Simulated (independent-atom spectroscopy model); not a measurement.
Calculated thin-foil intensities (RBEB ionisation, xraylib yields and rates) for an ideal detector. Only a fixed set of main lines is modelled (Kα, Kβ; from Sc Lℓ, Lη, Lα, Lβ1-4,6,15, Lγ1-3; from Gd Mα and Mβ, which are rough), and Siegbahn partners within 80 eV are merged at their weighted mean. Lines under 0.5 % are left out. Conditions: 80 keV beam, spectrum up to 20 keV.

Q: Every element of the compound shows at least one peak. Which elements are present, and in what ratio?

| energy (keV) | relative intensity |
| --- | --- |
| 0.277 | 13.6 |
| 0.743 | 7.4 |
| 0.760 | 1.9 |
| 0.851 | 100.0 |
| 0.868 | 27.5 |
| 0.940 | 5.3 |
| 1.348 | 36.0 |
| 1.388 | 12.8 |
| 5.943 | 1.1 |
| 6.716 | 26.7 |
| 7.471 | 2.2 |
| 7.472 | 88.2 |
| 7.526 | 11.6 |
| 7.653 | 3.0 |
| 7.910 | 4.5 |
| 8.265 | 12.0 |
| 8.757 | 2.0 |
| 9.072 | 1.3 |

In this model the signal per atom, relative to the largest, is 0.377 for the peak at 0.277, 0.854 for the peak at 0.851, 1.00 for the peak at 1.348.

A: Ho₄Ni₁₃C₄. Assignments: 0.277 C Kα1,2, 0.743 Ni Lℓ, 0.760 Ni Lη, 0.851 Ni Lα1,2, 0.868 Ni Lβ1, 0.940 Ni Lβ3,4, 1.348 Ho Mα1,2, 1.388 Ho Mβ, 5.943 Ho Lℓ, 6.716 Ho Lα1,2, 7.471 Ho Lβ4, 7.472 Ni Kα1,2, 7.526 Ho Lβ1, 7.653 Ho Lβ3, 7.910 Ho Lβ2,15, 8.265 Ni Kβ1,3, 8.757 Ho Lγ1, 9.072 Ho Lγ2,3. Intensity over signal per atom gives C 13.6/0.377 ≈ 36, Ni 100.0/0.854 ≈ 120, Ho 36.0/1.00 ≈ 36, in the ratio 4 : 13 : 4.
